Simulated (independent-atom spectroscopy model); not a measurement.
Calculated: specular X-ray reflectivity by Parratt recursion with Névot-Croce roughness and Henke factors; no beam divergence or background; θ is the grazing angle of incidence, not 2θ. Photon energy 8047.8 eV (λ = 1.5406 Å).

Problem. A film of LiF lies on SiC (density 3.21 g/cm³, roughness 0.88 nm). What thickness, density and surface roughness give this curve?

```
θ (°)  log₁₀ R
 0.07     0.00
 0.09     0.00
 0.11     0.00
 0.13     0.00
 0.15     0.00
 0.17     0.00
 0.19    -0.01
 0.21    -0.01
 0.23    -0.04
 0.25    -0.07
 0.27    -0.78
 0.29    -0.90
 0.31    -2.16
 0.33    -1.35
 0.35    -1.52
 0.37    -2.32
 0.39    -1.87
 0.41    -1.82
 0.43    -2.33
 0.45    -2.47
 0.47    -2.14
 0.49    -2.30
 0.51    -2.82
 0.53    -2.63
 0.55    -2.44
 0.57    -2.68
 0.59    -3.10
 0.61    -2.84
 0.63    -2.72
 0.65    -2.98
 0.67    -3.30
 0.69    -3.05
 0.71    -2.97
 0.73    -3.21
 0.75    -3.49
 0.77    -3.26
 0.79    -3.18
 0.81    -3.41
 0.83    -3.65
 0.85    -3.45
```

Solution. The curve was made with thickness 52.7 nm, density 2.64 g/cm³ and roughness 0.22 nm. In a fit the fringe spacing fixes the thickness, the fringe contrast the density (the film is lighter than the substrate, whose critical angle can dominate), and the decay at high angle the roughness. Three successive clear minima on this grid, from 0.67° to 0.83°, give λ/(2Δsin θ) ≈ 55 nm without a refraction correction.
